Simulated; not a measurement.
Input:

SiO₂:
```cif
data_O8Si4
_chemical_formula_sum 'Si4 O8'
_space_group_name_H-M_alt 'P 1'
_space_group_IT_number 1
_cell_length_a 5.88310
_cell_length_b 5.88310
_cell_length_c 4.70184
_cell_angle_alpha 90.000
_cell_angle_beta 90.000
_cell_angle_gamma 94.562
loop_
_space_group_symop_operation_xyz
  'x, y, z'
loop_
_atom_site_label
_atom_site_type_symbol
_atom_site_fract_x
_atom_site_fract_y
_atom_site_fract_z
_atom_site_occupancy
Si1 Si 0.97268 0.65221 0.36586 1
Si2 Si 0.02732 0.34779 0.86586 1
Si3 Si 0.65221 0.97268 0.63414 1
Si4 Si 0.34779 0.02732 0.13414 1
O1 O 0.51690 0.10232 0.39266 1
O2 O 0.48310 0.89768 0.89266 1
O3 O 0.10232 0.51690 0.60734 1
O4 O 0.89768 0.48310 0.10734 1
O5 O 0.25255 0.25255 0.00000 1
O6 O 0.74745 0.74745 0.50000 1
O7 O 0.13974 0.86026 0.25000 1
O8 O 0.86026 0.13974 0.75000 1
```

This is the LDA-relaxed structure.

All from the unnamed program at the LDA level (PAW), unless another level is named. Estimate the highest zone-centre frequency (without LO–TO term).

1207 cm^-1.

Next, the Hill bulk and shear moduli?

25.7 and 35.0 GPa.

And the zero-point energy?

103.5 meV/atom.

Space group C222_1. The workflow started from a Materials Project entry (that database holds measured and hypothetical structures alike); the Crystallography Open Database files this formula in space group No. 20, but the cells were not matched. It is not the phase usual at ambient conditions (space group No. 92, 152, 154). Symmetry was held in the LDA relaxation; its stability against distortions is not shown here.

Potentials: the later of the program's two PAW sets.
